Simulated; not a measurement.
## Pa2C in the antiCdI2 structure

Computed with an electronic-structure code (plane waves, PAW, 420 eV cutoff): PBEsol, scalar-relativistic, collinear spin, Γ-centred 10×10×6 mesh, 0.05 eV Gaussian smearing. The datasets are the program's generated set soft_2.

```
Pa C
1.0
     3.33894    0.00000    0.00000
    -1.66947    2.89161    0.00000
     0.00000    0.00000    5.89413
Pa C
2 1
Cartesian
  0.0000 1.9277 1.4461
  1.6695 0.9639 4.4480
  0.0000 0.0000 0.0000
```

The cell came from substitution into a structure type; whether the compound takes it is for experiment to say.

Magnetic state: non-magnetic, site spin moments none.

The cell above was scaled in volume, and shape and atoms were relaxed at each volume within its symmetry. Energies are counted from the cell above.

The cell is relaxed to zero pressure at this level.

```
V (Å³/atom)  ΔE (meV/atom)  P from the stress (GPa)
     18.210           9.47                     4.15
     18.590           2.32                     1.96
     18.969           0.00                     0.02
     19.348           2.10                    -1.71
     19.728           8.14                    -3.21
```

Question: Do the energies and the pressures agree? Compare −ΔE/ΔV between neighbouring points (1 meV/Å³ = 0.1602 GPa) with the mean of their pressures.

Answer: 
```json
{"interval (Å³/atom)": "18.21 to 18.59", "−ΔE/ΔV (GPa)": "3.0", "mean P (GPa)": "3.1"}
{"interval (Å³/atom)": "18.59 to 18.97", "−ΔE/ΔV (GPa)": "1.0", "mean P (GPa)": "1.0"}
{"interval (Å³/atom)": "18.97 to 19.35", "−ΔE/ΔV (GPa)": "-0.9", "mean P (GPa)": "-0.8"}
{"interval (Å³/atom)": "19.35 to 19.73", "−ΔE/ΔV (GPa)": "-2.6", "mean P (GPa)": "-2.5"}
```
They differ by 0.09 GPa at most.

Question: What do the two routes give for V0, B0 and B0′?

Answer: A third-order Birch–Murnaghan fit of the energies: V0 = 18.97 Å³/atom, B0 = 93 GPa, B0′ = 4.1. A polynomial of P in ln V, with B = −dP/d ln V at P = 0: V0 = 18.97 Å³/atom, B0 = 92 GPa, B0′ = 5.2. The two B0′ disagree, so these points don't fix it: the range is narrow, and mesh and smearing noise enter a third derivative strongly.

B0·V0 = 92.5 GPa × 18.97 Å³ = 10.96 eV/atom sets the scale: near the minimum ΔE ≈ ½ B0 V0 x², with x = V/V0 − 1, and a pressure of 0.9 GPa squeezes the volume by about 1 %. At the ends of the curve: x = −4.0 % predicts 8.8 meV/atom and the run gives 9.5; x = +4.0 % predicts 8.7 meV/atom and the run gives 8.1. The curve is steeper than the parabola on the compressed side and flatter on the expanded side: the bulk modulus rises with pressure.

No spin–orbit coupling, a notable omission for heavy elements. The run wasn't fully tested for a lower electronic state. The starting moments died out; a magnetic state reached from other starts isn't excluded. The run is a metal.

Cost: 5 of the runs behind this (inputs of 3 atoms) took 19 to 30 s of wall time each (median 24 s), on 4 threads of Arm Neoverse V1. Launch command: `dft run input.yaml --threads 4 --pin off --max-ram 4096MiB --backend cpu --events-out ev --progress --plain --runs-dir out`. The hosts were shared with other jobs. The program was a development build.
